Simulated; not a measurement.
Mo2N (anti-anatase, I4_1/amd) under volume change, DFT-PBE with PAW potentials, shape and atoms relaxed at each volume.

| V (Å³/atom) | E − E(relaxed) (meV/atom) | P (GPa) |
|---|---|---|
| 11.012 | 106.6 | 34.22 |
| 11.375 | 44.6 | 20.88 |
| 11.738 | 10.5 | 9.56 |
| 12.101 | 0.0 | 0.00 |
| 12.465 | 9.4 | -8.02 |
| 12.828 | 35.3 | -14.66 |
| 13.191 | 74.8 | -20.15 |

Task: What does a third-order Birch–Murnaghan fit give for V₀, B₀ and B′?

Result: V₀ = 12.10 Å³/atom, B₀ = 289 GPa, B′ = 4.8.

The workflow started from a Materials Project entry (that database holds measured and hypothetical structures alike); the Crystallography Open Database files this formula in space group No. 141, but the cells were not matched. Its standing as an ambient phase is unchecked. The PBE relaxation kept the symmetry of its start. At this level the phase is dynamically unstable (imaginary phonons). No spin polarisation was allowed.

Potentials: the later of the program's two PAW sets.
